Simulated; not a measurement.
From formation energies to a reaction energy: Ga2AsN

Computed with DFT PBE, scalar-relativistic, plane waves, PAW. Settings: cutoff 420 eV, Γ-centred meshes spaced at most about 0.3 Å⁻¹, and about 0.25 Å⁻¹ or finer for metals (2π included), Gaussian smearing. No spin polarisation.

The zero of energy is the elements' standard structures at the same level (N₂ as a molecule); no fitted shifts are applied.

All energies are static (0 K, no zero-point motion). The reference form of As is held partly by dispersion forces, which this level lacks.

A trial structure of Ga2AsN (reached from: As and N ordered on wurtzite sites; relaxed: space group P3m1 (No. 156), a = 3.625 Å, c = 6.096 Å) has a formation energy of -0.042 eV/atom. At its composition the lowest mixture among the elements and 4 reference phases computed alike (others may be missing) consists of these:

```tsv
phase	source	ΔE_f (eV/atom)
GaAs (F-43m)	COD	-0.352
GaN (P6_3mc)	Materials Project	-0.443
```

Question: Write the balanced decomposition and find its energy per atom, per formula unit and per mole of formula units.

Answer: Balancing Ga, As and N gives Ga2AsN → GaAs + GaN. The left side holds 4 atoms, and the products take 2/4 (GaAs) and 2/4 (GaN) of them. The mixture therefore lies at 2/4 × (-0.352) + 2/4 × (-0.443) = -0.398 eV/atom. The reaction energy is -0.398 − (-0.042) = -0.356 eV/atom. Times 4 atoms that is -1.424 eV per Ga2AsN, and times 96.485 it is -137 kJ per mole of Ga2AsN. Decomposition is downhill, so the trial structure is unstable against this mixture.
